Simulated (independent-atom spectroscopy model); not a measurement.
## WBr₆: calculated X-ray and electron spectroscopy data

Density 4.955 g/cm³ (from a DFT-relaxed cell); formula mass 663 g/mol; mass fractions W 27.7 %, Br 72.3 %.

**Electron backscattering and penetration.** Simulated by single-scattering Monte Carlo in a thick homogeneous target (6000 tracks per energy, so values carry statistical noise): Dirac partial-wave elastic cross sections of free atoms and continuous slowing down by the Joy-Luo formula, without straggling or secondary electrons. Tracks are followed down to 3 % of the beam energy or 100 eV, whichever is larger.

Beam tilt 60° from the normal.

```csv
beam (keV),backscatter coefficient,mean exit energy / beam energy,depth holding 99 % of tracks (nm),median deposition depth (nm),radius holding 90 % of exits (nm)
7,0.55,0.79,320,80,190
15,0.55,0.80,1100,290,620
20,0.57,0.80,1800,450,1000
```

**Microprobe k-ratios.** Simulated microprobe data: single-scattering Monte Carlo (8000 tracks, Dirac elastic cross sections, Joy-Luo stopping), k-ratios against notional pure-element standards, absorption on the way out, no fluorescence or Coster-Kronig feeding. H to Be give no line.

Beam 15 keV at normal incidence, take-off angle 40°.

| line | mass share (%) | k-ratio | k / mass fraction | escaping fraction | mean depth (nm) |
| --- | --- | --- | --- | --- | --- |
| W Mα | 27.7 | 0.162 | 0.58 | 0.47 | 360 |
| Br Lα | 72.3 | 0.720 | 1.00 | 0.73 | 370 |

Timing: of two timed runs behind this (inputs of 7 atoms), the shorter took 0.61 s of wall time and the longer 1 s, on one thread of Intel Xeon at 2.6 GHz (Ice Lake). The hosts were shared with other jobs.
